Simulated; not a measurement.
AgI:
```
AgI
1.0
    0.00000     2.99274     2.99274
    2.99274     0.00000     2.99274
    2.99274     2.99274     0.00000
Ag I
1 1
Direct
  0.00000   0.00000   0.00000
  0.50000   0.50000   0.50000
```

Relaxed with PBEsol. Special points in fractions of this cell's reciprocal vectors: Γ (0.000, 0.000, 0.000); X (0.500, 0.000, 0.500); U (0.625, 0.250, 0.625); K (0.375, 0.375, 0.750); L (0.500, 0.500, 0.500); W (0.500, 0.250, 0.750).

Task: List the band energies nearest the valence-band maximum at these points for plane-wave PAW PBEsol.

Result: In eV from the valence-band maximum; about four levels below and three above (degenerate sets whole), none deeper than 8.9 eV; points with the same levels are listed once.

```
k                                below                above
-  -----------------------------------  -------------------
Γ  -3.49 -3.49 -3.49 -1.54 -1.54 -1.54  0.94 8.08 8.08 8.08
X        -3.13 -3.13 -2.90 -2.78 -2.78       0.38 5.32 9.49
U              -3.18 -2.88 -2.65 -1.49       1.91 5.90 7.94
L          -3.23 -3.23 -2.87 0.00 0.00       3.03 5.10 5.10
W              -3.02 -2.84 -2.84 -2.23  3.13 5.82 6.87 6.87
```

Space group Fm-3m (rock salt). This is a known high-pressure phase of the composition, computed here at zero pressure and temperature. Symmetry was held in the PBEsol relaxation; its stability against distortions is not shown here. No spin polarisation was allowed. Scalar-relativistic: spin–orbit coupling is off unless named, which matters more the heavier the elements.

Potentials: the earlier of the program's two PAW sets. The files were generated under PBE; for other functionals the program regenerates the frozen cores, and for LDA and PBEsol the local potential too.
